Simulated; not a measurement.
# Polymorphs of AlBAs₂

All numbers below come from DFT PBE, scalar-relativistic, plane waves, PAW. Settings: cutoff 420 eV, Γ-centred meshes spaced at most about 0.3 Å⁻¹, and about 0.25 Å⁻¹ or finer for metals (2π included), Gaussian smearing. No spin polarisation.

The zero of energy is the elements' standard structures at the same level; no fitted shifts are applied.

Temperature and zero-point effects are left out. Larger cells and other orderings weren't all tried, so the list isn't exhaustive. Kohn–Sham gaps at this level usually fall short of measured ones. The reference form of As is held partly by dispersion forces, which this level lacks.

Invented guesses were relaxed alike, and ends that match in structure were merged. ΔE counts from the first row. Coordination counts As atoms around Al and B (those within 1.25 times the shortest such distance or 1.15 times the sum of covalent radii). The ends were matched against large subsets of the Crystallography Open Database and the Materials Project, so a missing match doesn't prove that a structure is unreported.

| # | reached from | type and space group | atoms | Å³/atom | coordination | ΔE (meV/atom) | gap on mesh (eV) | in databases |
| --- | --- | --- | --- | --- | --- | --- | --- | --- |
| 1 | Al and B ordered on zinc blende sites | P-4m2 (No. 115) | 4 | 18.5 | Al 4, B 4 | 0 | 0.62 | no match |
| 2 | Al and B ordered on zinc blende sites | R3m (No. 160) | 4 | 18.7 | Al 4, B 4 | 25 | 0.46 | no match |
| 3 | Al and B ordered on wurtzite sites | P3m1 (No. 156) | 4 | 18.6 | Al 4, B 4 | 35 | 0.29 | no match |
| 4 | CuRhO2 type (R-3m) | delafossite, R-3m (No. 166) | 4 | 16.6 | Al 2, B 6 | 493 | 0.00 | no match |

The lowest: Space group P-4m2 (No. 115), tetragonal, a = 3.680 Å, c = 5.460 Å. Al is surrounded by 4 As at 2.42 Å; B is surrounded by 4 As at 2.17 Å; As has 2 B at 2.17 Å and 2 Al at 2.42 Å. Its energy over the elements is −0.038 eV/atom. It lies below the elements, which doesn't yet make it stable against other compounds or structures. An observed structure of this formula, if there is one, may be missing.

```yaml
crystal:
  lattice:
    - [3.67998, 0.00000, 0.00000]
    - [0.00000, 3.67998, 0.00000]
    - [0.00000, 0.00000, 5.45958]
  atoms:
    - { symbol: Al, position: [0.00000, 0.00000, 0.00000] }
    - { symbol: B, position: [0.50000, 0.50000, 0.50000] }
    - { symbol: As, position: [0.50000, 0.00000, 0.71169] }
    - { symbol: As, position: [0.00000, 0.50000, 0.28831] }
```

The second: Space group R3m (No. 160), trigonal, a = 3.716 Å, c = 18.718 Å. Al is surrounded by 4 As at 2.37–2.49 Å; B is surrounded by 1 As at 2.08 Å and 3 As at 2.24 Å; As on its first site has 3 B at 2.24 Å and 1 Al at 2.49 Å; As on its second site has 1 B at 2.08 Å and 3 Al at 2.37 Å. Counting As atoms around Al and B, the first and the second both have Al 4, B 4. Shaken at random and relaxed again, row 3 came back. Cells without such a test can be saddle points.

```
CELL_PARAMETERS angstrom
1.85786 1.07264 6.23933
-1.85786 1.07264 6.23933
0.00000 -2.14528 6.23933
ATOMIC_POSITIONS crystal
Al 0.50086 0.50086 0.50086
B 0.00210 0.00210 0.00210
As 0.63362 0.63362 0.63362
As 0.11342 0.11342 0.11342
```

Some structure types and database cells were kept out of the candidates from the start, so a known form may be missing.
